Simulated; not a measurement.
ZnSnP₂ (chalcopyrite, I-42d) at seven volumes, the unnamed program at the PBE level (PAW), shape and atoms relaxed at each. One row is withheld.

```json
[
 {"V (Å³/atom)": "21.150", "P (GPa)": "7.59", "gap on the k-mesh (eV)": "1.14"},
 {"V (Å³/atom)": "21.847", "P (GPa)": "4.62", "gap on the k-mesh (eV)": "0.98"},
 {"V (Å³/atom)": "22.544", "P (GPa)": "2.12", "gap on the k-mesh (eV)": "0.83"},
 {"V (Å³/atom)": "23.241", "P (GPa)": "0.00", "gap on the k-mesh (eV)": "0.68"},
 {"V (Å³/atom)": "23.939", "P (GPa)": "-1.80", "gap on the k-mesh (eV)": "0.54"},
 {"V (Å³/atom)": "24.636", "P (GPa)": "-3.31", "gap on the k-mesh (eV)": "0.40"},
 {"V (Å³/atom)": "25.333", "P (GPa)": "?", "gap on the k-mesh (eV)": "?"}
]
```

Q: Fit the shown pressures and predict the withheld one.

A: Third-order Birch–Murnaghan: P = (3/2)B₀(x^(7/2) − x^(5/2))[1 + (3/4)(B′ − 4)(x − 1)] with x = (V₀/V)^(2/3). Least squares on the six rows gives V₀ = 23.241 Å³/atom, B₀ = 64.88 GPa, B′ = 4.57. At V = 25.333, x = 0.9442 and P = -4.59 GPa. The run itself gave -4.57 GPa.

Q: Do the same for the gap.

A: A parabola in y = ln(V/V₀) gives E_g = 0.68 + (-4.8)y + (0)y² eV; at y = 0.0862 that is 0.27 eV. The run gave 0.26 eV.

The cell was relaxed with PBE under the symmetry of its start. Spin–orbit coupling is left out wherever it is not named.

Potentials: the later of the program's two PAW sets.
